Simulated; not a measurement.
Starting cell, hypothetical BiWN3 (space group R3c):

```
BiWN3
1.0
    2.84166     1.64063     4.78600
   -2.84166     1.64063     4.78600
    0.00000    -3.28127     4.78600
W Bi N
2 2 6
Cartesian
  0.00000   0.00000  10.60491
  0.00000   0.00000   3.42591
  0.00000   0.00000   7.28330
  0.00000   0.00000   0.10430
 -0.35622  -1.61703   9.03176
  1.57850   0.50002   9.03176
 -1.22228   1.11701   9.03176
 -2.48544   0.02360   6.63876
  1.22228  -2.16425   6.63876
  1.26316   2.14065   6.63876
```

The atoms are displaced by Q × the pattern below (from a DFPT mode at Γ, largest move 1; Q in Å), at fixed cell. It is one choice among 2 degenerate patterns.

```json
[
 {"atom": "W1", "x": "-0.103", "y": "0.519", "z": "0.000"},
 {"atom": "W2", "x": "0.103", "y": "0.519", "z": "0.000"},
 {"atom": "Bi3", "x": "0.082", "y": "-0.641", "z": "0.000"},
 {"atom": "Bi4", "x": "-0.082", "y": "-0.641", "z": "0.000"},
 {"atom": "N5", "x": "-0.196", "y": "0.948", "z": "-0.137"},
 {"atom": "N6", "x": "-0.096", "y": "0.945", "z": "-0.314"},
 {"atom": "N7", "x": "-0.149", "y": "0.860", "z": "0.451"},
 {"atom": "N8", "x": "0.196", "y": "0.948", "z": "-0.137"},
 {"atom": "N9", "x": "0.149", "y": "0.860", "z": "0.451"},
 {"atom": "N10", "x": "0.096", "y": "0.945", "z": "-0.314"}
]
```

Computed with PBE (plane waves to 420 eV, PAW, scalar-relativistic). k mesh 7×7×7 (Γ-centred), Fermi-Dirac smearing 0.05 eV. E stands for the smeared free energy. BiWN3 is run without spin polarisation. BiWN3 was placed on the given prototype; in this space group it isn't among the measured cells at hand, so it is a hypothetical phase, unless it forms under other conditions. BiWN3 was relaxed with its symmetry unable to fall. Spin-orbit coupling is left out, though Bi and W are heavy. The zero of ΔE is the undisplaced structure.

```csv
Q (Å),ΔE (meV/cell)
-0.1000,56.6
-0.0833,37.5
-0.0667,withheld
-0.0500,12.5
-0.0333,5.4
-0.0167,1.3
0.0000,0.0
0.0167,1.3
0.0333,5.3
0.0500,12.0
0.0667,21.9
0.0833,35.2
0.1000,52.6
```

### Question
Fit a polynomial form (powers 2, 3, 4) to the given rows and predict ΔE at Q = -0.0667.

### Answer
Least squares on the 12 given rows: ΔE = (4728)·Q² + (-1996)·Q³ + (73270)·Q⁴, in meV/cell with Q in Å; root-mean-square residual 0.02 meV/cell. At -0.0667 the fit gives 23.1 meV/cell; the calculation gives 23.0 meV/cell, so the interpolation is off by 0.1 (+0.4 %). The quadratic term alone would give 21.0 meV/cell.

(A displaced cell: forces are minus the slopes of the energy, force constants its curvatures, and phonons follow from these.)
